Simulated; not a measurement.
A generated cell, not matched to a known phase here, of LuTe: P6₃mc (No. 186), hP4, wurtzite type; a = b = 4.1571 Å, c = 9.0606 Å, α = β = 90.00°, γ = 120.00°; Lu 2b (0.333, 0.667, 0.472); Te 2b (0.333, 0.667, 0.153). Level of theory: PBEsol (plane waves to 420 eV, PAW, scalar-relativistic). Element references, the lowest calculated here: Te (P3₁21), Lu (P6₃/mmc, non-magnetic).

Total energies (eV/atom, σ → 0; comparable only within this code, potentials and settings):

```csv
phase,E (eV/atom)
LuTe (P6₃mc),-10757.131
Te (P3₁21),-6901.513
Lu (P6₃/mmc),-14611.484
```

### Question
What is the formation energy of this P6₃mc form of LuTe from the elements?

### Answer
E_f = -10757.131 − [1 × (-14611.484) + 1 × (-6901.513)] / 2 = -0.63 eV/atom (-1.3 eV per formula unit).

A lower structure of this composition may exist.

Static energies, no anion corrections, no zero-point energy. Values are rounded to 0.01 eV/atom. Not shown to be the ambient phase of their composition (a lower form may be missing, and a cell relaxed within its start's symmetry can be a saddle point): LuTe (P6₃mc). Spin-orbit coupling is missing from these energies, which matters for elements this heavy. The compounds carry no spin polarisation. A magnetic state may lie lower.
